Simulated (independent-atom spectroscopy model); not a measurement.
LiTiMnF₆: electron-excited X-ray lines

Material: LiTiMnF₆, density 3.429 g/cm³ (from a DFT-relaxed cell). Calculated thin-foil intensities (RBEB ionisation, xraylib yields and rates) for an ideal detector. Only a fixed set of main lines is modelled (Kα, Kβ; from Sc Lℓ, Lη, Lα, Lβ1-4,6,15, Lγ1-3; from Gd Mα and Mβ, which are rough), and Siegbahn partners within 80 eV are merged at their weighted mean. Lines under 0.5 % are left out.

Conditions: 80 keV beam, spectrum up to 20 keV.

```
energy (keV)  assignment  relative intensity
       0.395       Ti Lℓ                 2.7
       0.401       Ti Lη                0.96
       0.452    Ti Lα1,2                 6.6
       0.458      Ti Lβ1                 2.4
       0.529    Ti Lβ3,4                0.90
       0.556       Mn Lℓ                 2.5
       0.568       Mn Lη                0.72
       0.637    Mn Lα1,2                18.6
       0.648      Mn Lβ1                 5.8
       0.677     F Kα1,2               100.0
       0.720    Mn Lβ3,4                 1.1
       4.509    Ti Kα1,2                26.1
       4.932    Ti Kβ1,3                 3.4
       5.895    Mn Kα1,2                25.0
       6.490    Mn Kβ1,3                 3.4
```

Question: How do the shares of the listed intensity compare with the atomic fractions?

Answer: F: 49.9 % of the intensity, 66.7 % of the atoms; Mn: 28.5 % of the intensity, 11.1 % of the atoms; Ti: 21.5 % of the intensity, 11.1 % of the atoms. Ionisation cross sections and fluorescence yields differ from line to line. No peak is listed for Li (not excited, outside the range or under the cut).
